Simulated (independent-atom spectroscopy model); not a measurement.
# X-ray reflectivity of Bi₂Se₃ / GaN

Calculated: specular X-ray reflectivity by Parratt recursion with Névot-Croce roughness and Henke factors; no beam divergence or background; θ is the grazing angle of incidence, not 2θ. Photon energy 8047.8 eV; layers from the top.

| layer | density (g/cm³) | thickness (nm) | roughness of its top (nm) |
| --- | --- | --- | --- |
| Bi₂Se₃ | 5.9 | 1.74 | 0.58 |
| GaN | 6.15 | substrate | 0.58 |

| θ (°) | log₁₀ R |
| --- | --- |
| 0.1 | -0.02 |
| 0.15 | -0.02 |
| 0.2 | -0.03 |
| 0.25 | -0.05 |
| 0.3 | -0.07 |
| 0.35 | -0.55 |
| 0.4 | -1.15 |
| 0.45 | -1.52 |
| 0.5 | -1.82 |
| 0.55 | -2.07 |
| 0.6 | -2.30 |
| 0.65 | -2.50 |
| 0.7 | -2.69 |
| 0.75 | -2.87 |
| 0.8 | -3.04 |
| 0.85 | -3.19 |
| 0.9 | -3.34 |
| 0.95 | -3.48 |
| 1 | -3.62 |
| 1.05 | -3.74 |
| 1.1 | -3.86 |
| 1.15 | -3.98 |
| 1.2 | -4.09 |
| 1.25 | -4.19 |
| 1.3 | -4.29 |
| 1.35 | -4.38 |
| 1.4 | -4.47 |
| 1.45 | -4.56 |
| 1.5 | -4.64 |
| 1.55 | -4.72 |
| 1.6 | -4.81 |
| 1.65 | -4.89 |
| 1.7 | -4.97 |
| 1.75 | -5.06 |
| 1.8 | -5.14 |
| 1.85 | -5.23 |
| 1.9 | -5.31 |
| 1.95 | -5.40 |
| 2 | -5.49 |
| 2.05 | -5.58 |

The reflectivity stays below one half from 0.35° on. Away from its ends the grid shows no minima deeper than 0.02 in log₁₀ R, and log₁₀ R is -5.6 at 2.05°.
